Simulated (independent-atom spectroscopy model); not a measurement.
Simulated survey. Each area is atoms × Dirac-Hartree-Slater cross section × dipole angular factor (unpolarised light) × TPP-2M mean free path, with flat transmission and tabulated elemental binding energies, so there are no chemical shifts. The TPP-2M gap parameter is set to 0, which shortens the paths if the solid is an insulator. Listed are full shells bound by more than 14 eV, with kinetic energy above 150 eV and area above 1 % of the strongest (a doublet is listed only if both partners pass the cuts on binding and kinetic energy, and then whole if its stronger partner passes 1 %); Auger lines and the 2s levels of N, O and F are left out, and shallow levels are bands in real solids. Conditions: photon energy 1486.7 eV, 60° between source and analyser; density 7.685 g/cm³.

Q: Which composition gives this spectrum?

```
binding energy (eV)  relative intensity
               16.9                 2.1
               17.7                 1.5
               21.1                 4.6
               29.2                 5.2
               29.8                 3.5
               37.5                 1.6
               52.7                 5.2
               73.5                 3.8
               91.3                 2.4
              120.5                48.2
              120.8                14.5
              122.9                 1.2
              124.9                 7.5
              180.1                 7.4
              224.6                19.0
              243.3                 9.0
              319.2                 7.4
              443.9                15.9
              451.4                10.9
              665.3                 9.4
              703.2                 4.5
              706.8                20.8
              719.9                10.6
              827.2                 2.9
              844.6                 8.2
              980.4               100.0
             1003.3                66.8
             1217.0                46.2
             1248.1                22.1
```

In this model the signal per atom, relative to the largest, is 0.635 for the peak at 443.9, 1.00 for the peak at 980.4, 0.462 for the peak at 1217.0, 0.416 for the peak at 706.8.

A. Nd₂InFe₂Ge₂
B. Nd₂InFe₂Ge₅
C. Nd₄InFe₂Ge₄
D. Nd₂InFe₂Ge₄

A: C. Assignments: 16.9 In 4d5/2, 17.7 In 4d3/2, 21.1 Nd 5p, 29.2 Ge 3d5/2, 29.8 Ge 3d3/2, 37.5 Nd 5s, 52.7 Fe 3p, 73.5 In 4p, 91.3 Fe 3s, 120.5 Nd 4d, 120.8 Ge 3p3/2, 122.9 In 4s, 124.9 Ge 3p1/2, 180.1 Ge 3s, 224.6 Nd 4p3/2, 243.3 Nd 4p1/2, 319.2 Nd 4s, 443.9 In 3d5/2, 451.4 In 3d3/2, 665.3 In 3p3/2, 703.2 In 3p1/2, 706.8 Fe 2p3/2, 719.9 Fe 2p1/2, 827.2 In 3s, 844.6 Fe 2s, 980.4 Nd 3d5/2, 1003.3 Nd 3d3/2, 1217.0 Ge 2p3/2, 1248.1 Ge 2p1/2. Intensity over signal per atom gives In 15.9/0.635 ≈ 25, Nd 100.0/1.00 ≈ 100, Ge 46.2/0.462 ≈ 100, Fe 20.8/0.416 ≈ 50, in the ratio 1 : 4 : 4 : 2.
